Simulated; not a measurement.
## TaZn2, a known structure type with other elements, at an estimated volume

```
Ta Zn
1.0
     0.00000    3.67410    3.67410
     3.67410    0.00000    3.67410
     3.67410    3.67410    0.00000
Ta Zn
2 4
Direct
  0.00000 0.00000 0.00000
  0.25000 0.25000 0.25000
  0.62500 0.62500 0.62500
  0.12500 0.62500 0.62500
  0.62500 0.62500 0.12500
  0.62500 0.12500 0.62500
```

Single point with PBE, no spin polarisation. Cutoff 420 eV, PAW datasets, 8×8×8 Γ-centred k mesh, fermi-dirac filling (width 0.1 eV).

Q: Describe some of the short contacts.

A: Zn–Zn at 2.60 Å: least valence density 0.25 e/Å³ and ELF 0.27 there. Ta–Zn at 3.05 Å: least valence density 0.19 e/Å³ and ELF 0.28 there. Ta–Ta at 3.18 Å: least valence density 0.25 e/Å³ and ELF 0.57 there. These are pseudo-fields; inside the PAW spheres they differ from the all-electron ones.

Q: Is it stable against the elements?

A: -0.02 eV an atom against the elements' usual phases (free molecules for gases, crystals otherwise, with no correction for O₂ or N₂), too near zero to call. Relaxing would lower it.

Q: What happens at the Fermi level?

A: It is a metal, with about 3 states/eV a cell as the mean within 0.25 eV of the Fermi level.

Q: What does the stress say?

A: The pressure is -12.2 GPa (compression positive), so with the atoms held at these fractions the cell would first shrink.

Q: Which element gives electrons and which takes them?

A: Bader charges in e: Ta +0.50, Zn -0.25. In the mean Ta gives up most and Zn takes most.

Origin: a known structure type with other elements, at an estimated volume, so it need not be a known compound.

Run time: the run behind this (6 atoms in its input) took 68 s (wall time) on one thread (processor not recorded). The program was a development build.
